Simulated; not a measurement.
MgSe:
Space group Fm-3m (No. 225); a = 5.4498 Å, b = 5.4498 Å, c = 5.4498 Å, α = 90.00°, β = 90.00°, γ = 90.00°

```tsv
atom	site	symmetry	x	y	z
Mg	4b	m-3m	0.5000	0.5000	0.5000
Se	4a	m-3m	0.0000	0.0000	0.0000
```
(The calculation used a cell of 2 atoms; values per cell refer to that cell.)

Relaxed with PBEsol.

Task: Decompose the optical modes at the zone centre into irreducible representations, and say which are infrared and Raman allowed.

Result: Point group m-3m: Γ_opt = T1u. Infrared: T1u. Raman: none.

Task: Assign frequencies (DFPT, DFT-PBEsol with PAW potentials; without the LO–TO term).

Result: T1u 189 cm⁻¹.

Symmetry was held in the PBEsol relaxation; phonons on a q-mesh show no instability.

Potentials: the later of the program's two PAW sets.
